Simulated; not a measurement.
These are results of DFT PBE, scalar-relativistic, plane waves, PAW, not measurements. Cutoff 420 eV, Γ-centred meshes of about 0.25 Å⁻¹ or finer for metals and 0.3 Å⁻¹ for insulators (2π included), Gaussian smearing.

A search for TaAl₂O₅ relaxed 17 candidates briefly (structure types from databases with the species swapped, cells proposed by chemical analogy and random cells on Wyckoff sites, of up to 16 atoms; 1 more gave no result) and refined the best few, then tested the leader with random kicks.

Formation energies are uncorrected and refer to the elements' standard structures at the same level (O₂ as a molecule).

Question: What did the search find?

Answer: Space group C2/m (No. 12), monoclinic, a = 10.655 Å, b = 3.824 Å, c = 8.865 Å, β = 97.3°. Ta has 6 O at 1.98–2.23 Å, 1 Ta at 2.72 Å and 4 Al at 3.02–3.26 Å; around Al on its first site lie 6 O at 1.83–2.06 Å, 6 Al at 2.87–3.14 Å and 1 Ta at 3.19 Å; Al on its second site has 5 O at 1.77–1.93 Å, 2 Al at 2.87 Å, 1 O at 2.93 Å and 2 Ta at 3.02 Å; around O on its first site lie 1 Al at 1.83 Å and 3 Al at 1.99–2.05 Å; O on its second site has 1 Al at 1.85 Å and 2 Ta at 1.98 Å; 3 more sites not described. It came from a cell proposed by chemical analogy (C2/m). The next of the refined candidates lies 33 meV/atom higher. Its energy over the elements is −2.739 eV/atom, and it has a gap of 0.36 eV on the mesh. Its phonons weren't computed. With its atoms moved at random it came back. 3 candidates of the short list didn't finish refining.

```xyz
16
Lattice="5.3277 -1.9122 0.0000 5.3277 1.9122 0.0000 -1.1320 0.0000 8.7923" Properties=species:S:1:pos:R:3 pbc="T T T"
Ta    0.0346    0.0000    3.1753
Ta    9.4888    0.0000    5.6170
Al    1.4608    0.0000    0.3213
Al    8.0626    0.0000    8.4709
Al    1.9764    0.0000    6.4656
Al    7.5470    0.0000    2.3267
O     7.3236    0.0000    0.5061
O     2.1998    0.0000    8.2862
O     5.8711    0.0000    3.1166
O     0.7704    0.0000    5.1716
O     7.4964    0.0000    6.6198
O     3.6523    0.0000    5.6757
O     8.7530    0.0000    3.6207
O     2.0270    0.0000    2.1725
O    10.2420    0.0000    1.1815
O    -0.7186    0.0000    7.6108
```

It is the lowest that this search found, not a proven ground state; larger cells weren't tried, and a mixture of other phases may lie lower. These runs have no spin–orbit coupling, which can matter for Ta. Kohn–Sham gaps at this level usually fall short of measured ones. Small gaps are read on the mesh alone, and bands can cross between its points. The runs of the search kept here took about 180 CPU minutes on Intel(R) Xeon(R) Platinum 8259CL CPU @ 2.50GHz (Skylake/Cascade Lake), a shared host. Some candidate types were left out of the draw beforehand, so a known form may be missing.
